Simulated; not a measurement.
SiBCN:
```cif
data_CBNSi
_chemical_formula_sum 'B1 N1 Si1 C1'
_space_group_name_H-M_alt 'P 1'
_space_group_IT_number 1
_cell_length_a 4.92115
_cell_length_b 4.92115
_cell_length_c 4.92115
_cell_angle_alpha 33.424
_cell_angle_beta 33.424
_cell_angle_gamma 33.424
loop_
_space_group_symop_operation_xyz
  'x, y, z'
loop_
_atom_site_label
_atom_site_type_symbol
_atom_site_fract_x
_atom_site_fract_y
_atom_site_fract_z
_atom_site_occupancy
B1 B 0.99432 0.99432 0.99432 1
N1 N 0.11874 0.11874 0.11874 1
Si1 Si 0.50421 0.50421 0.50421 1
C1 C 0.63276 0.63276 0.63276 1
```

Relaxed with PBEsol.

Task: Decompose the optical modes at the zone centre into irreducible representations, and say which are infrared and Raman allowed.

Result: Point group 3m: Γ_opt = 3A1 + 3E. Infrared: A1, E. Raman: A1, E.

Task: Assign frequencies (DFPT, PBEsol (plane waves, PAW); without the LO–TO term).

Result: E 296, A1 592, E 747, A1 787, E 936, A1 973 cm⁻¹.

Space group R3m. The start of the workflow was typed in or built on a structure type; neither database checked (COD, Materials Project) lists it. Its standing as an ambient phase is unchecked. Symmetry was held in the PBEsol relaxation; of distortions, only those at the zone centre were tested. The volume moved by -19 % from the start of the relaxation.

Potentials: the earlier of the program's two PAW sets. The files were generated under PBE; for other functionals the program regenerates the frozen cores, and for LDA and PBEsol the local potential too.
